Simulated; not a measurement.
Cu$_{3}$N (ReO3 type, space group Pm-3m)

```yaml
crystal:
  lattice:
    - [3.78721, 0.00000, 0.00000]
    - [0.00000, 3.78721, 0.00000]
    - [0.00000, 0.00000, 3.78721]
  atoms:
    - { symbol: N, position: [0.00000, 0.00000, 0.00000] }
    - { symbol: Cu, position: [0.50000, 0.00000, 0.00000] }
    - { symbol: Cu, position: [0.00000, 0.00000, 0.50000] }
    - { symbol: Cu, position: [0.00000, 0.50000, 0.00000] }
```

In this cell atom 1 (N, nearest neighbour Cu at 1.894 Å; its periodic images, 3.8 Å or more away, move with it) is moved by s along Cartesian [111], unit vector (0.577, 0.577, 0.577); all other atoms and the cell stay fixed.

The numbers are results of r2SCAN (plane waves to 500 eV, PAW, scalar-relativistic), not measurements. k mesh 7×7×7 (Γ-centred), Fermi-Dirac smearing 0.05 eV. Energies are smeared free energies. Cu3N is run without spin polarisation. Cu3N was relaxed with its symmetry unable to fall. ΔE is measured from the undisplaced structure.

The scan covers s from -0.380 to 0.380 Å in 11 points.

### Question
Is the energy the same for equal positive and negative displacements?

### Answer
Even: the same for both signs. With its periodic images moving along, the atom's site symmetry in this cell is m-3m.

### Question
What is the force constant k = d²E/ds² of this move at s = 0?

### Answer
19.1 eV/Å².

(For displaced atoms, the force is minus the slope of the energy, and its curvature is a force constant, which sets phonon frequencies.)
